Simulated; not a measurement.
AgI:
```cif
data_AgI
_chemical_formula_sum 'Ag1 I1'
_space_group_name_H-M_alt 'P 1'
_space_group_IT_number 1
_cell_length_a 4.23237
_cell_length_b 4.23237
_cell_length_c 4.23237
_cell_angle_alpha 60.000
_cell_angle_beta 60.000
_cell_angle_gamma 60.000
loop_
_space_group_symop_operation_xyz
  'x, y, z'
loop_
_atom_site_label
_atom_site_type_symbol
_atom_site_fract_x
_atom_site_fract_y
_atom_site_fract_z
_atom_site_occupancy
Ag1 Ag 0.00000 0.00000 0.00000 1
I1 I 0.50000 0.50000 0.50000 1
```

Relaxed with PBEsol (plane waves, PAW). Indices refer to the conventional cell of Fm-3m, a = 5.9855 Å, b = 5.9855 Å, c = 5.9855 Å, α = 90.00°, β = 90.00°, γ = 90.00°.

Question: Simulate the powder diffraction pattern (Cu Kα, λ = 1.54184 Å; lines above 1 %) up to 2θ = 90°.

Answer: Simulated powder pattern, Cu Kα, λ = 1.54184 Å (kinematic, ideal powder, no thermal factors, no anomalous dispersion; the 30 strongest lines at most, above 1 %, up to 2θ = 90°):

```
2θ (°)  d (Å)  I/Imax (%)    hkl
------  -----  ----------  -----
29.86   2.993         100  (200)
42.73   2.116          74  (220)
53.00   1.728          26  (222)
62.02   1.496          12  (400)
70.34   1.338          32  (420)
78.25   1.222          24  (422)
```

This is a known high-pressure phase of the composition, computed here at zero pressure and temperature. The PBEsol relaxation kept the symmetry of its start; whether a distortion lowers the energy is not shown. The run is not spin-polarised. Scalar-relativistic: spin–orbit coupling is off unless named, which matters more the heavier the elements.

Potentials: the earlier of the program's two PAW sets. The files were generated under PBE; for other functionals the program regenerates the frozen cores, and for LDA and PBEsol the local potential too.
